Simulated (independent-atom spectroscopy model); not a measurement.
## MgAl₂C₂: neutron scattering length density

Material: MgAl₂C₂, density 2.956 g/cm³ (from a cell in the Crystallography Open Database). Calculated from tabulated bound coherent scattering lengths (real part) and cross sections, with absorption scaled as 1/v; nuclear scattering only.

Wavelength 4.75 Å.

| Property | Result |
| --- | --- |
| Scattering length density | 4.45 × 10⁻⁶ Å⁻² |
| Critical q | 0.0150 Å⁻¹ |
| Absorption coefficient | 0.0245 cm⁻¹ |
| Incoherent coefficient | 0.00171 cm⁻¹ |
| N × coherent cross section (no crystal structure) | 0.308 cm⁻¹ |
| 1/e length, absorption and incoherent | 382 mm |
| X-ray scattering length density at Cu Kα (rₑNΣf₁, Henke) | 24.8 × 10⁻⁶ Å⁻² |
